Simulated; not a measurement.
Simulated powder pattern, Mo Kα, λ = 0.71073 Å (kinematic, ideal powder, no thermal factors, no anomalous dispersion; the 30 strongest lines at most, above 1 %, up to 2θ = 45°):

| 2θ (°) | d (Å) | I/Imax (%) |
|---|---|---|
| 14.26 | 2.862 | 22 |
| 20.22 | 2.024 | 100 |
| 24.84 | 1.653 | 6.0 |
| 28.75 | 1.431 | 17 |
| 32.24 | 1.280 | 7.2 |
| 35.41 | 1.169 | 33 |
| 41.12 | 1.012 | 9.3 |
| 43.73 | 0.954 | 2.7 |

The pattern belongs to a structure relaxed with DFT-PBEsol with PAW potentials.

### Question
Which of these materials gives this?
A. MgTl, CsCl type
B. AlNi, CsCl type
C. ZnCu, CsCl type
D. AlP, zinc blende

### Answer
B, AlNi, CsCl type

### Question
Give the lattice parameters.

### Answer
a = 2.862 Å.

Space group Pm-3m (CsCl type). The cell was relaxed with PBEsol under the symmetry of its start; of distortions, only those at the zone centre were tested. The run is not spin-polarised.

Potentials: the later of the program's two PAW sets.
